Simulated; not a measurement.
**Fields on a plane of hypothetical Ta2N (anti-CdI2 type)**

```
Ta2N
1.0
    3.06666     0.00000     0.00000
   -1.53333     2.65580     0.00000
    0.00000     0.00000     4.88450
N Ta
1 2
Direct
  0.00000   0.00000   0.00000
  0.33333   0.66667   0.25706
  0.66667   0.33333   0.74294
```

The slice is a (1 -1 0 0) plane (indices of the conventional cell) through the point (0.000, 0.000, 0.000) (fractional), spanned by u = [110] and v = [001] in vectors of this cell: u (3.07 Å) and v (4.88 Å, at 90° to u). It covers one period; positions are fractions (u, v).

Atoms on it: N at (0.00, 0.00). Other atoms lie within 1 Å of the plane.

Calculation: r2SCAN+rVV10 (plane waves to 500 eV, PAW, scalar-relativistic). k mesh 17×17×10. These are valence fields of a PAW run, semicore shells included where kept as valence: close to a nucleus they are smooth pseudo fields. Spin-orbit coupling is left out, though Ta is heavy. Ta2N is run without spin polarisation. Ta2N was placed on the CdI2 prototype; in this space group it isn't among the measured cells at hand, so it is a hypothetical phase, unless it forms under other conditions. Ta2N was relaxed with its symmetry unable to fall.

```
|@@@@%%**==--........--==**%%@@|
|@@%%##**==::::....::::==**##%%|
|####**==--::::::::::::--==**##|
|++====--::::--====--::::--====|
|--::::::::--==++++==--::::::::|
|........::--++++++++--::......|
|      ..::--==++++==--::..    |
|      ....::========::....    |
|        ..::::----::::..      |
|        ....::::::::....      |
|          ............        |
|          ............        |
|          ............        |
|        ....::::::::....      |
|        ..::::----::::..      |
|      ....::========::....    |
|      ..::--==++++==--::..    |
|........::--++++++++--::......|
|--::::::::--==++++==--::::::::|
|++====--::::--====--::::--====|
|####**==--::::::::::::--==**##|
|@@%%##**==::::....::::==**##%%|
|@@@@%%**==--........--==**%%@@|
|@@@@@@##++--........--++##@@@@|
```
Scale: ten equal steps from -0.77 (start of ' ') to 0.55 (end of '@'), in the order ' .:-=+*#%@'. Values: log₁₀ of the valence density in e/Å³. The map has 15 points along u (two characters each, u = 0 at the left) and 24 along v (v = 0 in the bottom row). The scale is logarithmic, as a density can span decades between atoms and voids.

```
|xxxx889988441100001144889988xx|
|778899996622000000002266999988|
|999999773300000000000033779999|
|998877440000001111000000447788|
|665533110000223333220000113355|
|332211000011334444331100001122|
|221111000011223333221100001111|
|222211000000112222110000001122|
|333322221100000000000011222233|
|444444332211110000111122334444|
|444444444433222222223344444444|
|555555554444333333334444555555|
|444444444433222222223344444444|
|444444332211110000111122334444|
|333322221100000000000011222233|
|222211000000112222110000001122|
|221111000011223333221100001111|
|332211000011334444331100001122|
|665533110000223333220000113355|
|998877440000001111000000447788|
|999999773300000000000033779999|
|778899996622000000002266999988|
|xxxx889988441100001144889988xx|
|xxxx779999552211112255999977xx|
```
Scale: ten equal steps from 0.12 (start of '0') to 0.81 (end of '9'), in the order '0123456789'. Values: electron localisation function (ELF). The map has 15 points along u (two characters each, u = 0 at the left) and 24 along v (v = 0 in the bottom row). Points within 0.4 Å of a nucleus are blanked (x), as the pseudised field means little there.
